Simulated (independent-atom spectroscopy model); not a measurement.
Calculated for a thin film: kinematic factor at the mean atomic weight, Rutherford cross section in the laboratory frame with L'Ecuyer screening, area = atoms × cross section. Energy loss, isotope splitting and nuclear resonances are left out, resolution is ideal, and atoms about as light as the ion give no peak. Conditions: 2.3 MeV ⁴He ions, scattering angle 170°.

Task: Which composition gives this spectrum?

```csv
energy (keV),relative intensity
984,42.0
1530,100.0
1721,87.4
```

In this model the signal per atom, relative to the largest, is 0.120 for the peak at 984, 0.572 for the peak at 1530, 1.00 for the peak at 1721.

A. K₃Mn₂F₇
B. KMnF₄
C. K₂MnF₆
D. K₂MnF₄

Result: D. Assignments: 984 F, 1530 K, 1721 Mn. Intensity over signal per atom gives F 42.0/0.120 ≈ 350, K 100.0/0.572 ≈ 170, Mn 87.4/1.00 ≈ 87, in the ratio 4 : 2 : 1.
